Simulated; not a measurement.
The start is a relaxed Ti3AlC cell, doubled along one cell vector, shaken by Gaussian noise of σ = 0.08 Å a coordinate. The structure is fully relaxed (lattice and positions, P = 0) with PBEsol (plane waves to 420 eV, PAW, scalar-relativistic). The first steps use a coarse 6×3×6 k-mesh.

Input geometry:
```yaml
crystal:
  lattice:
    - [4.14070, 0.00000, 0.00000]
    - [0.00000, 8.28141, 0.00000]
    - [0.00000, 0.00000, 4.14070]
  atoms:
    - { symbol: Al, position: [0.49987, 0.25132, 0.51910] }
    - { symbol: Al, position: [0.51805, 0.74652, 0.49900] }
    - { symbol: C, position: [0.99057, 0.99774, 0.01842] }
    - { symbol: C, position: [0.98575, 0.50845, 0.99621] }
    - { symbol: Ti, position: [0.98601, 0.98914, 0.49827] }
    - { symbol: Ti, position: [0.01069, 0.49696, 0.51518] }
    - { symbol: Ti, position: [0.50385, 0.00802, 0.97912] }
    - { symbol: Ti, position: [0.49450, 0.48530, 0.99960] }
    - { symbol: Ti, position: [0.00370, 0.25471, 0.98575] }
    - { symbol: Ti, position: [0.01449, 0.73091, 0.03923] }
```

| Quantity | Result |
|---|---|
| Initial pressure | +2 GPa (positive: the cell is compressed) |
| Energy released | 0.09 eV/atom |
| Relative to the parent | It returns to the parent structure, Pm-3m (No. 221) |
| Shortest distances (start → end) | The closest pairs of elements (up to four, under 3.6 Å), start → end: C–Ti 1.85 → 2.07 Å; Ti–Ti 2.76 → 2.93 Å; Al–Ti 2.77 → 2.93 Å; Al–C 3.45 → 3.59 Å |
| Band gap at the end | zero (metallic) |
| Optimiser moves | 3 |

Final values are on a 11×11×11 k-mesh of the relaxed cell. No spin polarisation in the result. The relaxed primitive cell holds an odd number of electrons. A magnetic state may lie lower.

The first start was generated by placing the elements on the sites of a structure type. Materials Project lists a structure of Ti3AlC in the same space group, Pm-3m (No. 221); the sites were not compared with it, nor with measured phases.
